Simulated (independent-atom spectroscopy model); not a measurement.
X-ray reflectivity of PbS / La / BaTiO₃ / SrTiO₃

Simulated: specular X-ray reflectivity by Parratt recursion with Névot-Croce roughness and Henke factors; no beam divergence or background; θ is the grazing angle of incidence, not 2θ. Photon energy 8047.8 eV; layers from the top.

```tsv
layer	density (g/cm³)	thickness (nm)	roughness of its top (nm)
PbS	6.84	14.3	0.93
La	5.58	33.9	0.83
BaTiO₃	5.69	1.83	0.59
SrTiO₃	5.12	substrate	0.34
```

```tsv
θ (°)	log₁₀ R
0.07	-0.02
0.09	-0.03
0.11	-0.03
0.13	-0.04
0.15	-0.05
0.17	-0.05
0.19	-0.06
0.21	-0.07
0.23	-0.09
0.25	-0.10
0.27	-0.12
0.29	-0.16
0.31	-0.22
0.33	-0.34
0.35	-0.49
0.37	-0.70
0.39	-0.95
0.41	-1.21
0.43	-1.49
0.45	-1.65
0.47	-1.72
0.49	-1.77
0.51	-1.80
0.53	-1.83
0.55	-1.89
0.57	-2.00
0.59	-2.12
0.61	-2.25
0.63	-2.40
0.65	-2.57
0.67	-2.73
0.69	-2.83
0.71	-2.86
0.73	-2.87
0.75	-2.90
0.77	-2.91
0.79	-2.90
0.81	-2.93
0.83	-3.03
0.85	-3.14
```

The reflectivity stays below one half from 0.33° on. Away from its ends the grid shows no minima deeper than 0.02 in log₁₀ R, and log₁₀ R is -3.1 at 0.85°.
